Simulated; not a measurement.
# Sb2Se3 — quadrupolar parameters

The cell is an entry of the Crystallography Open Database (COD), ions relaxed with PBE at fixed cell.

```xyz
20
Lattice="11.7700 0.0000 0.0000 0.0000 3.9620 0.0000 0.0000 0.0000 11.6200" Properties=species:S:1:pos:R:3 pbc="T T T"
Sb    0.3010    0.9905    3.8154
Sb   11.4690    2.9715    7.8046
Sb    5.5840    2.9715    9.6254
Sb    6.1860    0.9905    1.9946
Sb    1.7512    2.9715    0.4538
Sb   10.0188    0.9905   11.1662
Sb    4.1338    0.9905    6.2638
Sb    7.6362    2.9715    5.3562
Se    0.6518    0.9905   10.0971
Se   11.1182    2.9715    1.5229
Se    5.2332    2.9715    4.2871
Se    6.5368    0.9905    7.3329
Se    1.5172    2.9715    5.1999
Se   10.2528    0.9905    6.4201
Se    4.3678    0.9905   11.0099
Se    7.4022    2.9715    0.6101
Se    2.5324    0.9905    2.2746
Se    9.2376    2.9715    9.3454
Se    3.3526    2.9715    8.0846
Se    8.4174    0.9905    3.5354
```

Atom numbers follow the list; atoms alike are taken as one site, whose name carries the number of the first.

All values are calculated (DFT, r2SCAN, plane waves and PAW, scalar-relativistic, 500 eV cutoff, Γ-centred 3×7×3 k-points, Fermi–Dirac smearing 0.02 eV), not measured.

C_Q = eQV_zz/h, which is 24.18 MHz for Q = 1 b and V_zz = 10²¹ V/m²; η = (V_xx − V_yy)/V_zz. Directions are in the Cartesian axes of the cell vectors above, for the atom listed; none is given where the gradient is under 0.02 or η is above 0.95.

| site | first atom | first shell | V_zz (10²¹ V/m²) | η | direction of V_zz (x, y, z) |
| --- | --- | --- | --- | --- | --- |
| Sb1 | 1 | 3 Se at 2.71 Å; also 3 Se at 3.18 Å | -11.58 | 0.49 | 0.99 0.00 0.17 |
| Sb5 | 5 | 3 Se at 2.63–2.80 Å; also 4 Se at 3.01–3.45 Å | -15.33 | 0.04 | 0.76 0.00 -0.65 |
| Se9 | 9 | 1 Sb at 2.63 Å; also 4 Sb at 3.01–3.18 Å | 16.53 | 0.89 | 0.94 0.00 -0.33 |
| Se13 | 13 | 2 Sb at 2.71 Å, angle 94°; also 3 Sb at 3.18–3.45 Å | -27.8 | 0.14 | 0.78 0.00 -0.63 |
| Se17 | 17 | 3 Sb at 2.71–2.80 Å | 7.85 | 0.64 | -0.46 0.00 0.89 |

At Sb1 V_zz stands upright on the plane through its three neighbours (within 10°). At Se13 V_zz stands upright on the plane of its two bonds (within 3°).

The largest force is 0.3 eV/Å, so the atoms aren't at the calculated equilibrium and relaxing them would move these values. Without spin–orbit coupling (the program notes it for Sb) the gradients can shift by some per cent, and by up to a factor of two, as the program warns. With these PAW files V_zz is typically within 2 to 3 % of all-electron values, but misses above 10 % occur on Sb.

Timing: the run behind this (20 atoms in its input) took 93 s of wall time on 2 threads of Intel Xeon Platinum 8488C (Sapphire Rapids), with a peak memory of 3.2 GiB. Launch command: `dft run input.yaml --threads 2 --pin off --max-ram 5120MiB --backend cpu --events-out ev --progress --plain --runs-dir out`. The host was shared, so the time is rough. The program was a development build.
